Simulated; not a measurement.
Input:

NdO2:
```yaml
crystal:
  lattice:
    - [3.31229, 2.01184, 0.00000]
    - [-3.31229, 2.01184, 0.00000]
    - [-0.90430, 0.00000, 6.45348]
  atoms:
    - { symbol: Nd, position: [0.79734, 0.20266, 0.76959] }
    - { symbol: Nd, position: [0.20266, 0.79734, 0.23041] }
    - { symbol: O, position: [0.84832, 0.15168, 0.13889] }
    - { symbol: O, position: [0.15168, 0.84832, 0.86111] }
    - { symbol: O, position: [0.57546, 0.42454, 0.42594] }
    - { symbol: O, position: [0.42454, 0.57546, 0.57406] }
```

This is the r²SCAN-relaxed structure. The run started spin-polarised and ended ferromagnetic. Tensor components refer to the Cartesian frame of this cell.

Problem. All from plane-wave PAW r²SCAN, unless another level is named. Predict the band gap.

Solution. 1.89 eV (indirect).

Problem. Predict the smallest direct gap on the standard path.

Solution. 2.01 eV.

Problem. And the conduction-band minimum?

Solution. at A (k = 0.000, 0.000, 0.500).

Space group C2/m. The first step of the workflow began from a Materials Project structure, measured or hypothetical; the Crystallography Open Database copy checked does not list it. Its standing as an ambient phase is unchecked. Symmetry was held in the r²SCAN relaxation; whether a distortion lowers the energy is not shown. Spin order of the final state: ferromagnetic, the only order run, not a proven ground state. The 4f shell is in the valence, and the state reached may lie above the lowest one. Other orbital occupations within this spin state were not tried. No Hubbard U is applied. Scalar-relativistic: spin–orbit coupling is off unless named, which matters more the heavier the elements.

Potentials: the later of the program's two PAW sets.
